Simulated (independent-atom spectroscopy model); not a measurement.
Calculated: specular X-ray reflectivity by Parratt recursion with Névot-Croce roughness and Henke factors; no beam divergence or background; θ is the grazing angle of incidence, not 2θ. Photon energy 8047.8 eV (λ = 1.5406 Å).

Question: A film of Ni lies on Si (density 2.33 g/cm³, roughness 0.55 nm). What thickness, density and surface roughness give this curve?

(θ (°), log₁₀ R): (0.100, -0.01), (0.150, -0.01), (0.200, -0.01), (0.250, -0.02), (0.300, -0.04), (0.350, -0.10), (0.400, -0.32), (0.450, -1.17), (0.500, -1.87), (0.550, -1.36), (0.600, -1.49), (0.650, -1.99), (0.700, -3.19), (0.750, -2.59), (0.800, -2.26), (0.850, -2.32), (0.900, -2.68), (0.950, -3.54), (1.000, -3.73), (1.050, -3.09), (1.100, -2.97), (1.150, -3.14), (1.200, -3.63), (1.250, -4.92), (1.300, -4.11), (1.350, -3.68), (1.400, -3.64), (1.450, -3.87), (1.500, -4.47), (1.550, -6.15), (1.600, -4.62), (1.650, -4.28), (1.700, -4.29), (1.750, -4.57), (1.800, -5.26), (1.850, -6.59), (1.900, -5.17), (1.950, -4.90), (2.000, -4.94), (2.050, -5.25), (2.100, -6.01), (2.150, -6.83), (2.200, -5.76), (2.250, -5.53), (2.300, -5.60), (2.350, -5.93), (2.400, -6.72), (2.450, -7.17), (2.500, -6.38), (2.550, -6.19), (2.600, -6.28), (2.650, -6.62), (2.700, -7.36), (2.750, -7.61), (2.800, -7.03), (2.850, -6.87), (2.900, -6.98), (2.950, -7.32), (3.000, -7.96), (3.050, -8.11)

Answer: The curve was made with thickness 14.7 nm, density 7.87 g/cm³ and roughness 0.65 nm. In a fit the fringe spacing fixes the thickness, the fringe contrast, and the critical angle where the film's is the higher one, the density, and the decay at high angle the roughness. Three successive clear minima on this grid, from 2.15° to 2.75°, give λ/(2Δsin θ) ≈ 15 nm without a refraction correction.
